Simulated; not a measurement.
Ti3C2O2:
```
CELL_PARAMETERS angstrom
      3.02334     0.00000     0.00000
     -1.51167     2.61829     0.00000
      0.00000     0.00000    40.00000
ATOMIC_POSITIONS crystal
  O  0.00000 0.00000 0.41359
  Ti 0.33333 0.66667 0.43588
  C  0.66667 0.33333 0.46869
  Ti 0.00000 0.00000 0.50000
  C  0.33333 0.66667 0.53131
  Ti 0.66667 0.33333 0.56412
  O  0.00000 0.00000 0.58641
```
The layer is periodic in x and y and isolated along z.

Relaxed with r²SCAN+D4. Special points in fractions of this cell's reciprocal vectors: Γ (0.000, 0.000, 0.000); M (0.500, 0.000, 0.000); K (0.333, 0.333, 0.000).

List the band energies nearest the Fermi level at these points for the unnamed program at the r²SCAN+D4 level (PAW).

In eV from the Fermi level; about four levels below and three above (degenerate sets whole), none deeper than 8.9 eV; points with the same levels are listed once.

```csv
k,below,above
Γ,-3.33 -2.09 -2.09 -0.29,0.50 0.50 0.82 0.82
M,-2.57 -1.42 -1.11 -0.07,1.26 2.09 2.40
K,-3.39 -3.08 -3.08 -2.77,1.70 1.70 1.84 1.84
```

Space group P-3m1 (M3X2T2 MXene-type). The layer was typed in or built on a layer type; whether it exists free-standing was not checked. The r²SCAN+D4 relaxation kept the symmetry of its start; whether a distortion lowers the energy is not shown. No spin polarisation was allowed. Without spin polarisation and U, an open-shell compound can come out a false metal.

Potentials: the later of the program's two PAW sets.
